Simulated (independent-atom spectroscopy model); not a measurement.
Angle-resolved photoemission from 1.5 nm MoS₂ on Si

Model calculation of the angle-resolved photoelectron peak ratio of a uniform film on a substrate, with effective attenuation lengths from TPP-2M inelastic mean free paths (nominal band gaps) corrected for elastic scattering by the single-scattering albedo, Dirac-Hartree-Slater cross sections, magic-angle geometry in the dipole approximation. Angles are from the surface normal. Film MoS₂ (4.95 g/cm³) on Si (2.33 g/cm³), photon energy 1486.7 eV, peaks Mo 3p3/2 (film) and Si 2s (substrate).

Attenuation lengths: 1.78 nm for the film peak in the film, 2.11 nm for the substrate peak in the film and 2.75 nm in the substrate.

The ratio is R = R∞·[1 − exp(−d/(L_f cos θ))]/exp(−d/(L_s cos θ)), with L_f and L_s the first two lengths and R∞ = 1.515 the ratio of the bulk signals, which holds the third.

| emission angle (°) | film/substrate ratio |
| --- | --- |
| 0 | 1.75 |
| 10 | 1.79 |
| 20 | 1.91 |
| 30 | 2.14 |
| 40 | 2.55 |
| 45 | 2.88 |
| 50 | 3.33 |
| 55 | 4.02 |
